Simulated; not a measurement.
AlCo in a hypothetical rock-salt cell (the real compound has the CsCl structure), relaxed and computed with several functionals (plane waves, PAW).

```csv
functional,a (Å),ΔH_f (eV/atom),B₀ by P(V) fit (GPa)
PBEsol,4.732,0.27,132
r²SCAN,4.733,0.47,131
PBE,…,…,…
```

**Question.** What belongs in the gaps?

**Answer.** 
- PBE, a (Å): 4.788
- PBE, ΔH_f (eV/atom): 0.25
- PBE, B₀ by P(V) fit (GPa): 120

Typed or built starts, not in the databases checked: AlCo, rock salt. Began spin-polarised and lost the moments: AlCo, rock salt with PBEsol; AlCo, rock salt with r²SCAN; AlCo, rock salt with PBE. The formation energy is positive with all three functionals, so this phase is unstable against the elements with each of them. All cells were relaxed under the symmetry of their starts (and spin orders); stability against distortions was not tested throughout.

Potentials: the earlier of the program's two PAW sets. The files were generated under PBE; for other functionals the program regenerates the frozen cores, and for LDA and PBEsol the local potential too.

The program is a plane-wave DFT code.

Formation energies count from the lowest solids of the elements computed at the same level, not from gases.
